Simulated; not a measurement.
Here is the system:

AlSb:
```cif
data_AlSb
_chemical_formula_sum 'Sb1 Al1'
_space_group_name_H-M_alt 'P 1'
_space_group_IT_number 1
_cell_length_a 4.36273
_cell_length_b 4.36273
_cell_length_c 4.36273
_cell_angle_alpha 60.000
_cell_angle_beta 60.000
_cell_angle_gamma 60.000
loop_
_space_group_symop_operation_xyz
  'x, y, z'
loop_
_atom_site_label
_atom_site_type_symbol
_atom_site_fract_x
_atom_site_fract_y
_atom_site_fract_z
_atom_site_occupancy
Sb1 Sb 0.75000 0.75000 0.75000 1
Al1 Al 0.00000 0.00000 0.00000 1
```

This is the HSE06-relaxed structure.

Problem. All from plane-wave PAW HSE06, unless another level is named. Estimate the smallest direct gap on the standard path.

Solution. 2.27 eV.

Problem. What about the band gap?

Solution. 1.77 eV (indirect).

Problem. Predict the conduction-band minimum.

Solution. on the Γ–X line, 88 % of the way from Γ (6 equivalent valleys).

Problem. What about the valence-band maximum?

Solution. at Γ.

Space group F-43m (zinc blende). Symmetry was held in the HSE06 relaxation. The hybrid was solved on a coarse mesh, the path and, where they were found, the r²SCAN edge points; its band edges are the extreme levels among these. Spin–orbit coupling is left out wherever it is not named.

Potentials: the later of the program's two PAW sets.
